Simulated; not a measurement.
Question: TeO2 in space group P2_12_12_1 (No. 19; Te on 4a, O on 4a, O on 4a) is relaxed with PBEsol (plane waves, PAW). What lattice parameters of the conventional cell result?

Answer: a = 4.295 Å, b = 4.940 Å, c = 8.565 Å.

Question: Give the free coordinates with the occupied sites.

Answer: In one choice of origin and axes:

```csv
atom,site,symmetry,x,y,z
Te,4a,1,0.3628,0.0283,0.6016
O,4a,1,0.2780,0.3595,0.4599
O,4a,1,0.1806,0.7710,0.2853
```

Question: Is it a metal or does it have a gap at this level?

Answer: A gap of 2.92 eV, indirect.

The workflow started from a Materials Project entry (that database holds measured and hypothetical structures alike); the Crystallography Open Database files this formula in space group No. 19, but the cells were not matched. Whether it is the stable phase at ambient conditions was not checked. The cell was relaxed with PBEsol under the symmetry of its start; its stability against distortions is not shown here. Spin–orbit coupling is left out wherever it is not named.

Potentials: the earlier of the program's two PAW sets. The files were generated under PBE; for other functionals the program regenerates the frozen cores, and for LDA and PBEsol the local potential too.
